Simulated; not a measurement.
A run. Input:

Input:
```yaml
crystal:
  lattice:
    - [6.4271073095, 1.9050047699, 0.0]
    - [-6.4271073095, 1.9050047699, 0.0]
    - [-2.9336441469, 0.0, 11.2281035364]
  atoms:
    - { symbol: Y, position: [0.8883073952, 0.1116926048, 0.5786881338] }
    - { symbol: Y, position: [0.1116926048, 0.8883073952, 0.4213118662] }
    - { symbol: Y, position: [0.6996653655, 0.3003346345, 0.8124391461] }
    - { symbol: Y, position: [0.3003346345, 0.6996653655, 0.1875608539] }
    - { symbol: Y, position: [0.0, 0.0, 0.0] }
    - { symbol: S, position: [0.7406900536, 0.2593099464, 0.3531756745] }
    - { symbol: S, position: [0.2593099464, 0.7406900536, 0.6468243255] }
    - { symbol: S, position: [0.0418486033, 0.9581513967, 0.7852175434] }
    - { symbol: S, position: [0.9581513967, 0.0418486033, 0.2147824566] }
    - { symbol: S, position: [0.3411817123, 0.6588182877, 0.9484480886] }
    - { symbol: S, position: [0.6588182877, 0.3411817123, 0.0515519114] }
    - { symbol: S, position: [0.5, 0.5, 0.5] }
kpoints:
  mp_grid: { grid: [11, 11, 4] }
  band_path:
    path:
      - [[0.0, 0.0, 0.0], [0.2734628246, 0.2734628246, 0.0]]  # Γ-C
      - [[-0.2734628246, 0.7265371754, 0.0], [-0.5, 0.5, 0.0], [0.0, 0.0, 0.0], [-0.5, 0.5, 0.5], [-0.2668931902, 0.7331068098, 0.5]]  # C_2-Y_2-Γ-M_2-D
      - [[0.2668931902, 0.2668931902, 0.5], [0.0, 0.0, 0.5], [0.0, 0.0, 0.0]]  # D_2-A-Γ
      - [[0.0, 0.5, 0.5], [0.0, 0.0, 0.0], [0.0, 0.5, 0.0]]  # L_2-Γ-V_2
    npoints: 12
hamiltonian:
  xc: r2scan
  pseudopotentials: { paw: { folder: ./paw }, kind: paw }
scf:
  n_extra_bands: 24
  convergence: { dr2_threshold: 0.0000000001 }
  occupations: { method: gaussian, width: 0.05 }
checkpoint: { write: metal.run }
output:
  forces: true
  stress: true
  eigenvalues: true
  cutoff_correction: 700 eV
  dos:
    e_range: [-15.0, 12.0]
    de: 0.05
    nscf_kmesh: { grid: [17, 17, 6] }
    projected: { site_lists: { cell: [S, Y] } }
```

Output (shortened):

```
Pseudopotential: Y, paw, valence charge 11
Pseudopotential: S, paw, valence charge 6
Functional definition: r2SCAN
Crystal: 12 atoms, lattice volume = 274.946 Å³
Basis set: ecut = 500 eV, 6945 PW (Γ), exchange–correlation on 200×200×360 points (64 copies of the dense FFT grid, shifted against one another)
Bands: 73, of which v1, the nominal top of the filled ones, is band 49 counted from 1 (48 counted from 0)
Symmetry: 4 space group operations
Space group: C2/m (ITA 12), of the structure as read, at distance tolerance 6.5e-5 Å
k-points: 138 of 484
iter 1 solved again at ethr=2.61e-3 eV; its pass at ethr=3.10e-3 eV (dr2=2.53e0 eV) is discarded
SCF iter   1: F=—  HF=-25667.749325 eV  |F-HF|=—  |Δ(HF+E_count)|=         —  Δρ=2.84e-2  dr2=2.55e0  dr2_τ=1.43e-1  ethr=2.61e-3  ⟨swp⟩=1.4  Hψ=53866  notcnv=0
preconditioner: auto → Kerker (q_TF=auto, 2.293 Å⁻¹)
SCF iter   2: F=—  HF=-25668.168971 eV  |F-HF|=—  |Δ(HF+E_count)|=   4.20e-1  Δρ=1.85e-2  dr2=1.17e0  dr2_τ=2.27e-2  ethr=2.61e-3  ⟨swp⟩=2.0  Hψ=13430  notcnv=0
SCF iter   3: F=—  HF=-25668.269730 eV  |F-HF|=—  |Δ(HF+E_count)|=   1.01e-1  Δρ=3.18e-3  dr2=4.59e-2  dr2_τ=5.86e-3  ethr=1.21e-3  ⟨swp⟩=3.0  Hψ=16877  notcnv=0  defer=373
SCF iter   4: F=—  HF=-25668.279591 eV  |F-HF|=—  |Δ(HF+E_count)|=   9.86e-3  Δρ=1.48e-3  dr2=1.33e-2  dr2_τ=3.27e-4  ethr=4.73e-5  ⟨swp⟩=2.2  Hψ=16403  notcnv=0  defer=1070
SCF iter   5: F=—  HF=-25668.280910 eV  |F-HF|=—  |Δ(HF+E_count)|=   1.32e-3  Δρ=4.08e-4  dr2=1.22e-3  dr2_τ=6.09e-5  ethr=1.37e-5  ⟨swp⟩=2.1  Hψ=12556  notcnv=0  defer=1071
SCF iter   6: F=—  HF=-25668.280966 eV  |F-HF|=—  |Δ(HF+E_count)|=   5.58e-5  Δρ=1.31e-4  dr2=1.79e-4  dr2_τ=7.20e-6  ethr=1.25e-6  ⟨swp⟩=2.2  Hψ=12606  notcnv=0  defer=1071
SCF iter   7: F=—  HF=-25668.280963 eV  |F-HF|=—  |Δ(HF+E_count)|=   3.47e-6  Δρ=4.75e-5  dr2=2.45e-5  dr2_τ=2.83e-7  ethr=1.85e-7  ⟨swp⟩=2.3  Hψ=12232  notcnv=0  defer=1071
SCF iter   8: F=—  HF=-25668.280965 eV  |F-HF|=—  |Δ(HF+E_count)|=   2.08e-6  Δρ=1.37e-5  dr2=1.43e-6  dr2_τ=4.26e-8  ethr=2.53e-8  ⟨swp⟩=2.1  Hψ=11910  notcnv=0  defer=1071
SCF iter  13: F=-25668.281207 eV  HF=-25668.281207 eV  |F-HF|=2.18e-11  |Δ(HF+E_count)|=  2.55e-11  Δρ=7.07e-8  dr2=4.42e-11  dr2_τ=1.14e-12  ethr=1.00e-12  ⟨swp⟩=9.4  Hψ=43313  notcnv=0
SCF 1 converged in 13 iterations: F = -25668.281207 eV  dr2 = 4.42e-11
NSCF: frozen V_eff on 112 k-points
NSCF: frozen V_eff on 468 k-points
SCF converged after 13 iterations
Free energy (F): -25668.281207 eV
Harris-Foulkes:  -25668.281207 eV  (|F-HF|=2.18e-11)
Internal energy: -25668.279063 eV  (E = F + TS)
E sigma→0 (E₀):  -25668.280135 eV
Entropy (-TS):   -0.002144 eV (-0.179 meV/atom)
Estimated correction to a cutoff of 700 eV: -0.013714 eV
Fermi energy:    10.007790 eV
--- Per-component energies (eV) ---
  E_band       = -611.312117
  E_kinetic    = 2326.727511
  E_local      = -3772.234012  (includes V_loc(G=0)·N_el)
  E_nonlocal   = 365.056227
  E_hartree    = 1201.263512
  E_xc         = -1470.449720
  E_vxc        = -1789.847176  (∫ρ·V_xc dr)
  E_paw        = -18475.979984  (= ΣΔE_a)
  E_vpaw       = -235.576020  (= ΣTr[D̂ρ^β])
  E_aug_tail   = 0.000026  (compensation charges beyond the density's cutoff)
  E_vtau       = 92.034273  (kinetic-family band-sum trace: ∫τ·v_τ [+ j·A + Jᵃ·Aᵃ] dr)
  E_ewald      = -5841.124492
  E_core_change = -1.538130  (= ΣΔE_core)
  E_smearing   = -0.002144  (= −TS)
  E_closure    = 0.000000  (closes the sum)
  Σ components = -25668.281207   (vs F -25668.281207, Δ=0.00e0)
  [band-id]    e_kinetic+e_local+e_nonlocal+2·e_hartree+e_vxc+e_vpaw+e_augmentation_tail+e_vtau = -611.312148   (vs E_band -611.312117, Δ=-3.05e-5)
--- Forces (eV/Å), atoms counted from 1 ---
  atom   1  Y     -0.00164919     0.00000000    -0.00057615
  atom   2  Y      0.00164919     0.00000000     0.00057615
  atom   3  Y     -0.00116411     0.00000000     0.00163856
  atom   4  Y      0.00116411     0.00000000    -0.00163856
  atom   5  Y      0.00000000     0.00000000     0.00000000
  atom   6  S     -0.00108023     0.00000000    -0.00033577
  atom   7  S      0.00108023     0.00000000     0.00033577
  atom   8  S      0.00036318     0.00000000    -0.00067309
  atom   9  S     -0.00036318     0.00000000     0.00067309
  atom  10  S      0.00027560     0.00000000    -0.00007701
  atom  11  S     -0.00027560     0.00000000     0.00007701
  atom  12  S      0.00000000     0.00000000     0.00000000
  max |Σ_I F_I| component: 2.17e-19 eV/Å
--- Stress (GPa, compression-positive) ---
       -0.001141       0.000000       0.000976
        0.000000      -0.000015       0.000000
        0.000976       0.000000      -0.001012
  P = ⅓ Tr σ = -0.0007 GPa (-0.007 kbar)
--- Band table (eV; the first three rows and the last of 138) ---
  k-point 0: bands = ["-35.6519", "-35.6510", "-35.2146", "-35.2019", "-35.0999", "-15.0402", "-15.0114", "-15.0056", "-14.9911", "-14.8426", "-14.8392", "-14.7230", "-14.6319", "-14.6124", "-14.5293", "-14.5182", "-14.5053", "-14.4847", "-14.4819", …
  k-point 1: bands = ["-35.6519", "-35.6510", "-35.2146", "-35.2019", "-35.0999", "-15.0408", "-15.0122", "-15.0052", "-14.9900", "-14.8426", "-14.8393", "-14.7231", "-14.6334", "-14.6102", "-14.5289", "-14.5185", "-14.5059", "-14.4847", "-14.4819", …
  k-point 2: bands = ["-35.6519", "-35.6510", "-35.2146", "-35.2019", "-35.0999", "-15.0414", "-15.0130", "-15.0047", "-14.9889", "-14.8426", "-14.8393", "-14.7233", "-14.6347", "-14.6083", "-14.5286", "-14.5189", "-14.5065", "-14.4847", "-14.4819", …
  k-point 137: bands = ["-35.6518", "-35.6510", "-35.2095", "-35.2071", "-35.1000", "-15.0500", "-15.0058", "-14.9987", "-14.9976", "-14.8431", "-14.8394", "-14.6976", "-14.6705", "-14.5842", "-14.5427", "-14.5263", "-14.5015", "-14.4987", "-14.4649", …
```

Cost: roughly 30 core-minutes on shared cores.

The workflow started from a Materials Project entry (that database holds measured and hypothetical structures alike); the Crystallography Open Database copy checked does not list it. Its standing as an ambient phase is unchecked. The cell was relaxed with r²SCAN under the symmetry of its start; whether a distortion lowers the energy is not shown. No spin polarisation was allowed. With an odd number of electrons in the cell and no spin polarisation, the count alone makes it a metal. Scalar-relativistic: spin–orbit coupling is off unless named, which matters more the heavier the elements.

Potentials: the earlier of the program's two PAW sets. The files were generated under PBE; for other functionals the program regenerates the frozen cores, and for LDA and PBEsol the local potential too.

The program is a plane-wave DFT code.
